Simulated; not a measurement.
Li (9R (Sm type)), relaxed with LDA (plane waves, PAW): a = b = 2.993 Å, c = 21.983 Å, α = β = 90.00°, γ = 120.00°.

* **B₀ by P(V) fit (GPa)**: 15.0
* **K_Hill (GPa)**: 15.0
* **G_Hill (GPa)**: 5.8
* **highest Γ mode, no LO–TO term (cm⁻¹)**: 290
* **Θ_D (K)**: 387

### Question
The same phase is relaxed and computed with r²SCAN in the same code. What are the cell and these values now?

### Answer
a = b = 3.095 Å, c = 22.771 Å, α = β = 90.00°, γ = 120.00°.

- B₀ by P(V) fit (GPa): 13.0
- K_Hill (GPa): 13.0
- G_Hill (GPa): 5.1
- highest Γ mode, no LO–TO term (cm⁻¹): 283
- Θ_D (K): 369

Not the usual ambient phase: Li, 9R (Sm type). All cells were relaxed under the symmetry of their starts (and spin orders); stability against distortions was not tested throughout.

Potentials: the later of the program's two PAW sets.

The program is a plane-wave DFT code.
